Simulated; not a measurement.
input.yaml

```yaml
crystal:
  lattice:
    - [2.9115507738, 0.0, 0.0]
    - [-1.4557753869, 2.5214769346, 0.0]
    - [0.0, 0.0, 8.6240554533]
  atoms:
    - { symbol: Zn, position: [0.66666667, 0.33333333, 0.5] }
    - { symbol: Zn, position: [0.33333333, 0.66666667, 0.2320098633] }
    - { symbol: Zn, position: [0.33333333, 0.66666667, 0.7679901367] }
    - { symbol: Ag, position: [0.66666667, 0.33333333, 0.0] }
basis:
  ecutwfc: 420
kpoints:
  mp_grid: { grid: [18, 18, 6] }
hamiltonian:
  xc: pbesol
scf:
  occupations: { method: gaussian, width: 0.1 }
output:
  forces: true
  stress: true
  eigenvalues: true
```

Launched with
```bash
dft run input.yaml --threads 1 --pin off --max-ram 1331MiB --backend cpu --events-out ev --progress --plain --runs-dir out
```

All numbers below come from DFT PBEsol, scalar-relativistic, plane waves, PAW.

Abridged output (iterations and final results):

```
SCF iter   1: F=—  HF=-17364.824448 eV  |F-HF|=—  |Δ(HF+E_count)|=         —  Δρ=6.83e-3  dr2=3.15e-2  ethr=1.77e-3  ⟨swp⟩=6.4  Hψ=19168  notcnv=0
SCF iter   2: F=—  HF=-17364.819933 eV  |F-HF|=—  |Δ(HF+E_count)|=   4.51e-3  Δρ=1.78e-3  dr2=1.08e-2  ethr=5.72e-5  ⟨swp⟩=2.1  Hψ=8776  notcnv=0
SCF iter   3: F=—  HF=-17364.818826 eV  |F-HF|=—  |Δ(HF+E_count)|=   1.11e-3  Δρ=1.57e-3  dr2=7.48e-3  ethr=1.96e-5  ⟨swp⟩=2.1  Hψ=7488  notcnv=0
SCF iter   4: F=—  HF=-17364.817997 eV  |F-HF|=—  |Δ(HF+E_count)|=   8.28e-4  Δρ=6.37e-4  dr2=2.02e-3  ethr=1.36e-5  ⟨swp⟩=1.3  Hψ=4775  notcnv=0  defer=1
SCF iter   5: F=—  HF=-17364.817710 eV  |F-HF|=—  |Δ(HF+E_count)|=   2.88e-4  Δρ=3.55e-4  dr2=2.03e-4  ethr=3.67e-6  ⟨swp⟩=1.4  Hψ=4889  notcnv=0  defer=1
SCF iter   6: F=—  HF=-17364.817678 eV  |F-HF|=—  |Δ(HF+E_count)|=   3.14e-5  Δρ=5.89e-5  dr2=2.74e-6  ethr=3.70e-7  ⟨swp⟩=1.5  Hψ=4816  notcnv=0  defer=1
SCF iter   7: F=—  HF=-17364.817681 eV  |F-HF|=—  |Δ(HF+E_count)|=   3.00e-6  Δρ=8.46e-5  dr2=2.64e-6  ethr=4.98e-9  ⟨swp⟩=2.0  Hψ=8224  notcnv=0  defer=2
SCF iter   8: F=—  HF=-17364.817680 eV  |F-HF|=—  |Δ(HF+E_count)|=   1.38e-6  Δρ=2.36e-5  dr2=1.81e-7  ethr=4.80e-9  ⟨swp⟩=2.0  Hψ=8113  notcnv=0  defer=2
SCF iter   9: F=-17364.817680 eV  HF=-17364.817680 eV  |F-HF|=1.86e-9  |Δ(HF+E_count)|=   7.33e-8  Δρ=4.24e-6  dr2=8.15e-9  ethr=1.82e-10  ⟨swp⟩=8.3  Hψ=23500  notcnv=0
SCF 1 converged in 9 iterations: F = -17364.817680 eV  dr2 = 8.15e-9
SCF converged after 9 iterations
Free energy (F): -17364.817680 eV
Harris-Foulkes:  -17364.817680 eV  (|F-HF|=1.86e-9)
Internal energy: -17364.812852 eV  (E = F + TS)
E sigma→0 (E₀):  -17364.815266 eV
Entropy (-TS):   -0.004828 eV (-1.207 meV/atom)
Fermi energy:    12.457396 eV
--- Per-component energies (eV) ---
  E_band       = -136.289177
  E_kinetic    = 920.267542
  E_local      = -7770.214718  (includes V_loc(G=0)·N_el)
  E_nonlocal   = 1919.557249
  E_hartree    = 3387.405294
  E_xc         = -592.049627
  E_vxc        = -393.529704  (∫ρ·V_xc dr)
  E_paw        = -9199.746630  (= ΣΔE_a)
  E_vpaw       = -1587.179629  (= ΣTr[D̂ρ^β])
  E_aug_tail   = -0.000827  (compensation charges beyond the density's cutoff)
  E_ewald      = -6032.745939
  E_core_change = 2.714804  (= ΣΔE_core)
  E_smearing   = -0.004828  (= −TS)
--- Forces (eV/Å), atoms counted from 1 ---
  atom   1  Zn     0.00000000     0.00000000     0.00000000
  atom   2  Zn     0.00000000     0.00000000     1.14410595
  atom   3  Zn     0.00000000     0.00000000    -1.14410595
  atom   4  Ag     0.00000000     0.00000000     0.00000000
--- Stress (GPa, compression-positive) ---
       -3.553754       0.000000       0.000000
        0.000000      -3.553754       0.000000
        0.000000       0.000000      -1.225605
  P = ⅓ Tr σ = -2.7777 GPa (-27.777 kbar)
--- Band table (eV; the first three rows and the last of 148) ---
  k-point 0: bands = ["-80.2960", "-43.8608", "-43.6998", "-43.6998", "2.7285", "4.3068", "4.4646", "4.6495", "5.0277", "5.0277", "5.1047", "5.1047", "5.1639", "5.1639", "5.2610", "5.2610", "5.3765", "5.3765", "5.4060", "5.4098", "5.6116", "5.6116", "6.6442", "7.1608", "7.1608", "7.9996", "7.9996", "10.9329", "13.5037", "22.1901", "23.6871", "25.8738", "25.8738"]
  k-point 1: bands = ["-80.2960", "-43.8608", "-43.6998", "-43.6998", "2.7882", "4.0835", "4.4796", "4.6314", "5.0274", "5.0274", "5.0978", "5.0978", "5.1713", "5.1713", "5.1979", "5.2598", "5.2598", "5.3816", "5.3816", "5.6072", "5.6072", "5.8338", "6.7618", "7.1610", "7.1610", "7.9997", "7.9997", "10.3649", "14.1676", "20.9239", "25.0220", "25.9064", "25.9064"]
  k-point 2: bands = ["-80.2960", "-43.8608", "-43.6998", "-43.6998", "2.9627", "3.6726", "4.5043", "4.5982", "5.0279", "5.0279", "5.0838", "5.0838", "5.1513", "5.1896", "5.1896", "5.2520", "5.2520", "5.3939", "5.3939", "5.5977", "5.5977", "6.1220", "7.1614", "7.1614", "7.2408", "7.9999", "7.9999", "9.3710", "15.4257", "19.2719", "25.9832", "25.9832", "26.6939"]
  k-point 147: bands = ["-80.2845", "-43.8449", "-43.7815", "-43.7804", "4.6683", "4.7493", "4.8120", "4.8424", "4.8691", "4.9154", "5.0734", "5.0817", "5.0991", "5.1091", "5.3699", "5.3956", "5.4158", "5.4973", "5.6445", "6.6037", "7.0241", "7.0963", "7.2081", "7.6323", "11.8123", "12.0002", "12.6554", "12.8507", "12.8679", "13.1887", "15.8919", "16.5570", "16.8112"]
```

Self-consistency was reached.

Run time: the PBEsol single point behind this (4 atoms in its input) needed 57 s on one thread (processor not recorded). The program was a development build.
